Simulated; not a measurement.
Here is the system:

InF$_{3}$:
```cif
data_F18In6
_chemical_formula_sum 'In6 F18'
_space_group_name_H-M_alt 'R-3c :H'
_space_group_IT_number 167
_space_group_name_Hall '-R 3 2"c'
_cell_length_a 5.39701
_cell_length_b 5.39701
_cell_length_c 14.49420
_cell_angle_alpha 90.000
_cell_angle_beta 90.000
_cell_angle_gamma 120.000
loop_
_atom_site_label
_atom_site_type_symbol
_atom_site_symmetry_multiplicity
_atom_site_Wyckoff_symbol
_atom_site_fract_x
_atom_site_fract_y
_atom_site_fract_z
_atom_site_occupancy
In1 In 6 b 0.00000 0.00000 0.00000 1
F1 F 18 e 0.37691 0.37691 0.25000 1
```
(The calculation used a cell of 8 atoms; values per cell refer to that cell.)

This is the PBEsol-relaxed structure.

Q: All from plane-wave PAW PBEsol, unless another level is named. Predict the Born charges (a third of the trace).

A: In +3.26, F -1.09 e.

Q: And the electronic dielectric constant ε∞ (DFPT)?

A: 2.34 (xx = yy), 2.39 (zz).

The workflow started from a Materials Project entry (that database holds measured and hypothetical structures alike); the Crystallography Open Database files this formula in space group No. 167, but the cells were not matched. Its standing as an ambient phase is unchecked. The PBEsol relaxation kept the symmetry of its start; its stability against distortions is not shown here. Scalar-relativistic: spin–orbit coupling is off unless named, which matters more the heavier the elements.

Potentials: the later of the program's two PAW sets.
